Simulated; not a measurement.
MnAl:
```xyz
2
Lattice="2.9141 0.0000 0.0000 0.0000 2.9141 0.0000 0.0000 0.0000 2.9141" Properties=species:S:1:pos:R:3 pbc="T T T"
Mn     1.4571     1.4571     1.4571
Al     0.0000     0.0000     0.0000
```
The run started spin-polarised and ended ferromagnetic.

Relaxed with PBEsol. Special points in fractions of this cell's reciprocal vectors: Γ (0.000, 0.000, 0.000); X (0.000, 0.500, 0.000); M (0.500, 0.500, 0.000); R (0.500, 0.500, 0.500).

Task: List the band energies nearest the Fermi level at these points for DFT-PBEsol with PAW potentials.

Result: In eV from the Fermi level; about four levels below and three above (degenerate sets whole), none deeper than 8.9 eV; points with the same levels are listed once.

```tsv
k	below	above
Γ ↑	-3.03 -3.03 -0.88 -0.88 -0.88	5.58 5.58 5.58
X ↑	-2.38 -1.91 -1.91 -0.75	0.63 7.89 10.23 10.23
M ↑	-2.55 -2.55 -1.65 -1.65	0.17 2.98 3.61
R ↑	-4.26 -4.26 -4.26	0.21 0.21 2.47 2.47 2.47
Γ ↓	-2.08 -2.08	1.11 1.11 1.11
X ↓	-6.07 -1.27 -0.20 -0.20	1.28 1.94 7.79
M ↓	-4.94 -2.40 -2.40 -2.18	0.16 0.16 1.56
R ↓	-3.28 -3.28 -3.28	1.61 1.61 2.81 2.81 2.81
```

Space group Pm-3m (CsCl type). The first step of the workflow began from a Materials Project structure, measured or hypothetical; the Crystallography Open Database copy checked does not list it. With Mn and Al taken as one species the cell has the higher symmetry Im-3m, so it may be an ordered model of a mixed-site phase. Its standing as an ambient phase is unchecked. The cell was relaxed with PBEsol under the symmetry of its start. At this level the phase is mechanically unstable. The final state is ferromagnetic, chosen from 4 collinear starts compared on coarse meshes (ties went to the first, and starts can fall back to one state), not a proven ground state.

Potentials: the later of the program's two PAW sets.
